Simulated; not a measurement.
Data:

Ge₃N₄:
```xyz
14
Lattice="0.0000 4.1077 4.1077 4.1077 0.0000 4.1077 4.1077 4.1077 0.0000" Properties=species:S:1:pos:R:3 pbc="T T T"
Ge     5.1347     5.1347     5.1347
Ge     5.1347     3.0808     3.0808
Ge     3.0808     5.1347     3.0808
Ge     3.0808     3.0808     5.1347
Ge     2.0539     2.0539     2.0539
Ge     0.0000     0.0000     0.0000
N      7.1220     7.1220     7.1220
N      7.1220     5.2012     5.2012
N      5.2012     7.1220     5.2012
N      5.2012     5.2012     7.1220
N      3.1473     3.1473     3.1473
N      3.1473     5.0681     5.0681
N      5.0681     3.1473     5.0681
N      5.0681     5.0681     3.1473
```

This is the r²SCAN-relaxed structure.

### Question
All from r²SCAN (plane waves, PAW), unless another level is named. Give the highest zone-centre frequency (without LO–TO term).

### Answer
853 cm⁻¹.

### Question
And the Poisson's ratio?

### Answer
0.20.

### Question
What about the elastic constants (relaxed ions, GPa)?

### Answer
C11 = 404, C12 = 169, C44 = 244.

Space group Fd-3m. The r²SCAN relaxation kept the symmetry of its start.

Potentials: the later of the program's two PAW sets.
